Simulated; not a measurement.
Input:

Input:
```yaml
crystal:
  lattice:
    - [3.1328155334, 0.0, 0.0]
    - [-1.5664077667, 2.7130978373, 0.0]
    - [0.0, 0.0, 3.489218797]
  atoms:
    - { symbol: Zr, position: [0.0, 0.0, 0.0] }
    - { symbol: B, position: [0.3333333333, 0.6666666667, 0.5] }
    - { symbol: B, position: [0.6666666667, 0.3333333333, 0.5] }
kpoints:
  mp_grid: { grid: [15, 15, 12] }
  band_path:
    path:
      - [[0.0, 0.0, 0.0], [0.5, 0.0, 0.0], [0.3333333333, 0.3333333333, 0.0], [0.0, 0.0, 0.0], [0.0, 0.0, 0.5], [0.5, 0.0, 0.5], [0.3333333333, 0.3333333333, 0.5], [0.0, 0.0, 0.5]]  # Γ-M-K-Γ-A-L-H-A
      - [[0.5, 0.0, 0.5], [0.5, 0.0, 0.0]]  # L-M
      - [[0.3333333333, 0.3333333333, 0.5], [0.3333333333, 0.3333333333, 0.0]]  # H-K
    npoints: 12
basis: { xc_grid: 2 }
hamiltonian:
  xc: lda
  pseudopotentials: { paw: { folder: ./paw }, kind: paw }
scf:
  n_extra_bands: 8
  convergence: { dr2_threshold: 0.0000000001 }
  occupations: { method: gaussian, width: 0.05 }
checkpoint: { write: metal.run }
output:
  forces: true
  stress: true
  eigenvalues: true
  cutoff_correction: 700 eV
  dos:
    e_range: [-15.0, 12.0]
    de: 0.05
    nscf_kmesh: { grid: [23, 23, 18] }
    projected: { site_lists: { cell: [B, Zr] } }
```

Output (shortened):

```
Pseudopotential: Zr, paw, valence charge 12
Pseudopotential: B, paw, valence charge 3
Functional definition: SPW92
Crystal: 3 atoms, lattice volume = 29.657 Å³
Basis set: ecut = 420 eV, 563 PW (Γ), exchange–correlation on 48×48×48 points (8 copies of the dense FFT grid, shifted against one another)
Bands: 17, of which v1, the nominal top of the filled ones, is band 9 counted from 1 (8 counted from 0)
Symmetry: 24 space group operations
Space group: P6/mmm (ITA 191), of the structure as read, at distance tolerance 3.1e-5 Å
k-points: 189 of 2700
SCF iter   1: F=—  HF=-4380.862960 eV  |F-HF|=—  |Δ(HF+E_count)|=         —  Δρ=5.91e-2  dr2=1.90e0  ethr=3.10e-3  ⟨swp⟩=5.3  Hψ=14926  notcnv=0  defer=43
preconditioner: auto → none
SCF iter   2: F=—  HF=-4380.635726 eV  |F-HF|=—  |Δ(HF+E_count)|=   2.27e-1  Δρ=4.37e-2  dr2=1.10e0  ethr=3.10e-3  ⟨swp⟩=1.1  Hψ=4745  notcnv=0  defer=224
SCF iter   3: F=—  HF=-4380.301179 eV  |F-HF|=—  |Δ(HF+E_count)|=   3.35e-1  Δρ=7.21e-3  dr2=2.53e-2  ethr=3.10e-3  ⟨swp⟩=2.2  Hψ=4643  notcnv=0  defer=224
SCF iter   4: F=—  HF=-4380.294713 eV  |F-HF|=—  |Δ(HF+E_count)|=   6.47e-3  Δρ=1.00e-3  dr2=2.89e-4  ethr=1.41e-4  ⟨swp⟩=2.0  Hψ=5725  notcnv=0  defer=511
SCF iter   5: F=—  HF=-4380.294678 eV  |F-HF|=—  |Δ(HF+E_count)|=   3.45e-5  Δρ=1.35e-4  dr2=2.09e-6  ethr=1.60e-6  ⟨swp⟩=2.9  Hψ=4288  notcnv=0  defer=511
SCF iter   6: F=—  HF=-4380.294679 eV  |F-HF|=—  |Δ(HF+E_count)|=   4.66e-7  Δρ=2.29e-5  dr2=4.45e-8  ethr=1.16e-8  ⟨swp⟩=2.3  Hψ=4134  notcnv=0  defer=511
SCF iter   7: F=—  HF=-4380.294679 eV  |F-HF|=—  |Δ(HF+E_count)|=   1.70e-8  Δρ=1.53e-6  dr2=4.75e-10  ethr=2.47e-10  ⟨swp⟩=1.7  Hψ=3274  notcnv=0  defer=511
SCF iter   8: F=-4380.294679 eV  HF=-4380.294679 eV  |F-HF|=1.82e-12  |Δ(HF+E_count)|=  2.20e-10  Δρ=1.73e-7  dr2=3.63e-12  ethr=1.00e-12  ⟨swp⟩=9.2  Hψ=14335  notcnv=0
SCF 1 converged in 8 iterations: F = -4380.294679 eV  dr2 = 3.63e-12
NSCF: frozen V_eff on 111 k-points
NSCF: frozen V_eff on 560 k-points
SCF converged after 8 iterations
Free energy (F): -4380.294679 eV
Harris-Foulkes:  -4380.294679 eV  (|F-HF|=1.82e-12)
Internal energy: -4380.294342 eV  (E = F + TS)
E sigma→0 (E₀):  -4380.294511 eV
Entropy (-TS):   -0.000336 eV (-0.112 meV/atom)
Estimated correction to a cutoff of 700 eV: -0.002248 eV
Fermi energy:    16.080841 eV
--- Per-component energies (eV) ---
  E_band       = -18.437650
  E_kinetic    = 422.254128
  E_local      = -515.943051  (includes V_loc(G=0)·N_el)
  E_nonlocal   = 94.675501
  E_hartree    = 174.394548
  E_xc         = -222.681784
  E_vxc        = -264.532571  (∫ρ·V_xc dr)
  E_paw        = -3003.369054  (= ΣΔE_a)
  E_vpaw       = -103.680728  (= ΣTr[D̂ρ^β])
  E_aug_tail   = -0.000004  (compensation charges beyond the density's cutoff)
  E_ewald      = -1330.086696
  E_core_change = 0.462069  (= ΣΔE_core)
  E_smearing   = -0.000336  (= −TS)
  E_closure    =  0.000000  (closes the sum)
  Σ components = -4380.294679   (vs F -4380.294679, Δ=0.00e0)
  [band-id]    e_kinetic+e_local+e_nonlocal+2·e_hartree+e_vxc+e_vpaw+e_augmentation_tail = -18.437628   (vs E_band -18.437650, Δ=2.20e-5)
--- Forces (eV/Å), atoms counted from 1 ---
  atom   1  Zr     0.00000000     0.00000000     0.00000000
  atom   2  B      0.00000000     0.00000000     0.00000000
  atom   3  B      0.00000000     0.00000000     0.00000000
  max |Σ_I F_I| component: 5.55e-17 eV/Å
--- Stress (GPa, compression-positive) ---
        0.011808       0.000000       0.000000
        0.000000       0.011808       0.000000
        0.000000       0.000000       0.004856
  P = ⅓ Tr σ = 0.0095 GPa (0.095 kbar)
--- Band table (eV; the first three rows and the last of 189) ---
  k-point 0: bands = ["-32.2759", "-10.5518", "-9.9287", "-9.9287", "3.3466", "13.3857", "13.3857", "13.4161", "13.8126", "19.6275", "19.6275", "20.4194", "20.4194", "21.3200", "21.3812", "21.3812", "24.0613"]
  k-point 1: bands = ["-32.2743", "-10.5816", "-9.9267", "-9.9267", "3.4581", "12.7142", "13.4532", "13.4532", "14.4831", "19.0468", "19.0468", "20.1947", "20.1947", "21.3130", "22.1219", "22.1219", "24.0469"]
  k-point 2: bands = ["-32.2700", "-10.6619", "-9.9211", "-9.9211", "3.7771", "11.8119", "13.6533", "13.6533", "15.3144", "18.1734", "18.1734", "19.6014", "19.6014", "21.2937", "23.4643", "23.4643", "24.0085"]
  k-point 188: bands = ["-32.0996", "-10.6577", "-10.6128", "-10.6128", "7.3064", "7.3064", "11.1677", "13.4437", "13.4437", "20.3497", "22.4816", "22.4816", "22.9376", "22.9376", "23.0912", "25.6354", "25.6354"]
```

Cost: about 22 core-seconds (a rough figure) on shared cores.

Symmetry was held in the LDA relaxation; of distortions, only those at the zone centre were tested. The run is not spin-polarised. Spin–orbit coupling is left out wherever it is not named.

Potentials: the earlier of the program's two PAW sets. The files were generated under PBE; for other functionals the program regenerates the frozen cores, and for LDA and PBEsol the local potential too.

The program is a plane-wave DFT code.
